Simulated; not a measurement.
## HfH2 and its competing phases

The calculation used an electronic-structure code, DFT PBE, scalar-relativistic, plane waves, PAW. All cells share a 420 eV cutoff and Γ-centred k meshes spaced at most about 0.3 Å⁻¹ (about 0.25 or finer for metals, 2π included). No spin polarisation.

Energies over the elements count from the elements' standard structures at the same level (H₂ as a molecule), with no fitted energy shifts.

These are static total energies at zero pressure. Spin–orbit coupling, which can matter for Hf, is left out. With hydrogen, zero-point motion can shift formation energies by some tens of meV/atom.

The competitors are the elements and 2 reference phases of this chemical system (from databases or known types: HfH2, HfH3), relaxed at the same level; other known phases may be missing.

The candidate was reached from: random cell.

```cif
data_structure
_symmetry_space_group_name_H-M 'P4/mmm'
_symmetry_Int_Tables_number 123
_cell_length_a 4.1459
_cell_length_b 4.1459
_cell_length_c 3.1852
_cell_angle_alpha 90.000
_cell_angle_beta 90.000
_cell_angle_gamma 90.000
_cell_volume 54.75
loop_
_atom_site_label
_atom_site_type_symbol
_atom_site_symmetry_multiplicity
_atom_site_Wyckoff_symbol
_atom_site_fract_x
_atom_site_fract_y
_atom_site_fract_z
_atom_site_occupancy
Hf1 Hf 1 c 0.50000 0.50000 0.00000 1
Hf2 Hf 1 b 0.00000 0.00000 0.50000 1
H1 H 4 o 0.18949 0.50000 0.50000 1
```

Task: Is it stable, and against what?

Result: Not the lowest form: another structure of the same formula lies lower. Its formation energy is -0.024 eV/atom. The lowest competing phase at this composition is this:

```csv
phase,space group,source,share of atoms,ΔE_f (eV/atom)
HfH2,I4/mmm (No. 139),COD,1.0000,-0.473
```

The candidate lies 0.45 eV/atom above this phase. The candidate matches no cell in the subsets of the Crystallography Open Database and the Materials Project at hand. The margin is far too high for a likely synthesis.
